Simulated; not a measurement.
## Structures of TiReSi: which is lowest?

Plane-wave DFT with scalar-relativistic PAW potentials, cutoff 420 eV, Γ-centred meshes chosen by cell and gap, Gaussian smearing with energies taken to zero width. Every cell was relaxed (cell and atoms) in a run of its own, within the symmetry of its start. Functional: PBE.

Relaxed structures (starts from databases or built by putting these elements on another compound's sites):
A. P6_3/mmc, 6 atoms in the computed cell, a = 4.348 Å, c = 5.304 Å; sites (symmetry × multiplicity) Ti -3m. × 2, Si -6m2 × 2, Re -6m2 × 2; start: built
B. P4/nmm, 6 atoms in the computed cell, a = 3.387 Å, c = 8.048 Å; sites (symmetry × multiplicity) Ti 4mm × 2, Si -4m2 × 2, Re 4mm × 2; start: built

**Question.** Rank them by energy. Could pressure change the order?

**Answer.**
```tsv
structure	group	E − E(lowest) (meV/atom)	V (Å³/atom)	gap on mesh (eV)
A	P6_3/mmc	0.0	14.47	0.00
B	P4/nmm	134	15.39	0.00
```

A is lowest, 134 meV/atom under B. The lowest is also the densest of these, so pressure wouldn't bring one of the others in at first order. Other structures may lie lower than all of these, and vibrations aren't counted.

Spin-orbit coupling is left out, which matters for the bands of heavy elements.

Of two timed runs behind this (PBE cell relaxation; inputs of 6 atoms), the shorter took 1.9 min of wall time and the longer 3.1 min, on one thread of Arm Neoverse N1 or Arm Neoverse V1. Launch command: `dft run input.yaml --threads 1 --pin off --max-ram 2560MiB --backend cpu --events-out ev --progress --plain --runs-dir out`. The hosts were shared, and the program was a development build.
